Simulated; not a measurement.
Co:
```xyz
1
Lattice="2.3514 0.0000 0.0000 -1.1757 2.0364 0.0000 0.0000 0.0000 26.0000" Properties=species:S:1:pos:R:3 pbc="T T F"
Co     0.0000     0.0000    13.0000
```
The run is spin-polarised.
Free-standing layer in the xy plane with vacuum along z and no interaction between images.

Relaxed with PBE.

**Question.** All from PBE in a plane-wave PAW code, unless another level is named. Give the magnetic order.

**Answer.** ferromagnetic.

**Question.** Predict the net moment.

**Answer.** 1.86 μB per atom.

Space group P6/mmm (flat triangular-type). The layer was typed in or built on a layer type; whether it exists free-standing was not checked. It is flat by the symmetry kept. The PBE relaxation kept the symmetry of its start; whether a distortion lowers the energy is not shown. The final state is ferromagnetic, chosen from 2 collinear starts compared on coarse meshes (ties went to the first, and starts can fall back to one state), not a proven ground state.

Potentials: the later of the program's two PAW sets.
